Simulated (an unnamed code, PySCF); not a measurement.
Problem. A design asks for dipole moment 6.9 to 9.1 D (B3LYP/def2-TZVPD, PySCF); atomisation energy De 95 to 130 kcal/mol (CCSD(T)/CBS(def2-TZVPPD,def2-QZVPPD), the unnamed code); mean static polarisability 13 to 17 bohr³ (r2SCAN/def2-TZVPD, PySCF). Which of the computed substances qualify?

Solution. Several could match; the one computed here: 

```tsv
substance	dipole moment	atomisation energy De	mean static polarisability	conditions
FNa (SMILES [F][Na])	8.02 D	114.9 kcal/mol	14.2 bohr³	gas phase, geometry B3LYP-D3(BJ)/def2-TZVPD; geometry B3LYP-D3(BJ)/def2-TZVP (unnamed code). Frozen core, no spin-orbit coupling
```

Stability and synthesis are not judged here.
